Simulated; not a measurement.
The relaxed structure here is a generated cell of Cd: the first start was made by a random draw of sites in a space group, and the end was not matched to a known phase here, so it may be hypothetical. Known forms of Cd include space group No. 194.

The end point of a relaxation of Cd. Method: r2SCAN (plane waves to 500 eV, PAW, scalar-relativistic).

```xyz
1
Lattice="2.9450 0.0000 0.0000 0.0000 2.9450 0.0000 0.0000 0.0000 2.9450" Properties=species:S:1:pos:R:3 pbc="T T T"
Cd     0.0000     0.0000     0.0000
```

### Question
Find the space group and the Wyckoff positions (tolerance 0.01 Å).

### Answer
Space group Pm-3m (No. 221); a = 2.9450 Å, b = 2.9450 Å, c = 2.9450 Å, α = 90.00°, β = 90.00°, γ = 90.00°

```csv
atom,site,symmetry,x,y,z
Cd,1a,m-3m,0.0000,0.0000,0.0000
```

This is the simple cubic type.

### Question
Give the shortest distances between elements (the closest pairs, up to four, under 3.6 Å).

### Answer
Cd–Cd 2.94 Å.

```json
{
 "volume_per_atom": "25.54 Å³",
 "band_gap": "no gap (metallic)",
 "Density of states at the Fermi level": "about 0.35 states/eV/atom (0.05 eV Fermi–Dirac broadening, 16×16×16 k-mesh)"
}
```

No spin polarisation in the result.

The run could not lower the symmetry of its start; a shaken copy of this end point relaxes with r2SCAN to Fmmm (No. 69) at a tolerance of 0.01 Å, I4/mmm (No. 139) at 0.1 Å, 0.15 eV/atom lower.
